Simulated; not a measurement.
Values for one crystal, relaxed and computed with plane-wave PAW HSE06; other levels are named.

```yaml
volume_per_atom: 36.26 Å³
band_gap: 2.50 eV (direct)
conduction_band_minimum: at Γ
Pressure derivative B′: 5.3
Bulk modulus (Birch–Murnaghan fit): 259 kbar
valence_band_maximum: at Γ
Gap with spin–orbit coupling: 2.23 eV (at the special points and the edges found without it)
```

### Question
Which of these materials gives this?
A) CuCl, zinc blende
B) AgI, zinc blende
C) Be2C, fluorite or antifluorite type
D) NaCl, rock salt

### Answer
B, AgI, zinc blende

Space group F-43m (zinc blende). Symmetry was held in the HSE06 relaxation. No spin polarisation was allowed. The hybrid was solved on a coarse mesh, the path and, where they were found, the r²SCAN edge points; its band edges are the extreme levels among these. Spin–orbit coupling is left out wherever it is not named.

Potentials: the earlier of the program's two PAW sets.
